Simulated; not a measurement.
Polymorphs of BN, each relaxed with plane-wave PAW PBE:

A: P6_3mc
a = b = 2.5586 Å, c = 8.4093 Å, α = β = 90.00°, γ = 120.00°

```json
[
 {"atom": "B", "site": "2a", "symmetry": "3m.", "x": "0.0000", "y": "0.0000", "z": "0.4998"},
 {"atom": "B", "site": "2b", "symmetry": "3m.", "x": "0.3333", "y": "0.6667", "z": "0.2505"},
 {"atom": "N", "site": "2a", "symmetry": "3m.", "x": "0.0000", "y": "0.0000", "z": "0.3132"},
 {"atom": "N", "site": "2b", "symmetry": "3m.", "x": "0.3333", "y": "0.6667", "z": "0.0622"}
]
```

B: zinc blende (F-43m)
a = b = c = 3.6248 Å, α = β = γ = 90.00°

```csv
atom,site,symmetry,x,y,z
N,4c,-43m,0.2500,0.2500,0.2500
B,4a,-43m,0.0000,0.0000,0.0000
```

**Question.** Order them by energy per atom at 0 K (lowest first) at the level PBE.

**Answer.** B (+0 meV/atom), A (+7 meV/atom)

**Question.** Give each one's gap.

**Answer.** A 5.50 eV; B 4.46 eV.

Neither is the usual ambient form of BN, which is the layered hexagonal one (not compared here). All cells were relaxed under the symmetry of their starts (and spin orders); stability against distortions was not tested throughout.

Energies hold the estimated change up to a 700 eV cutoff; steps of a few meV lie near the error of the meshes.

Potentials: the later of the program's two PAW sets.
